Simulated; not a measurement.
TiHSe2 in space group P3m1 (No. 156; Se on 1c, Ti on 1a, Se on 1b, H on 1b) at seven volumes, PBE+D3(BJ) in a plane-wave PAW code, shape and atoms relaxed at each. One row is withheld.

```tsv
V (Å³/atom)	P (GPa)
15.588	5.04
16.102	2.99
16.615	1.33
17.129	0.00
17.643	-1.04
18.157	?
18.671	-2.38
```

Question: Fit the shown pressures and predict the withheld one.

Answer: P = (3/2)B₀(x^(7/2) − x^(5/2))[1 + (3/4)(B′ − 4)(x − 1)] with x = (V₀/V)^(2/3). Least squares on the six rows gives V₀ = 17.133 Å³/atom, B₀ = 38.3 GPa, B′ = 7.23. At V = 18.157, x = 0.9620 and P = -1.80 GPa. The run itself gave -1.82 GPa.

A made-up cell: 1T-TiSe2 intercalated with H, one H per cell; neither database checked (COD, Materials Project) lists it. Whether it is the stable phase at ambient conditions was not checked. The PBE+D3(BJ) relaxation kept the symmetry of its start; of distortions, only those at the zone centre were tested. The run is not spin-polarised.

Potentials: the later of the program's two PAW sets.
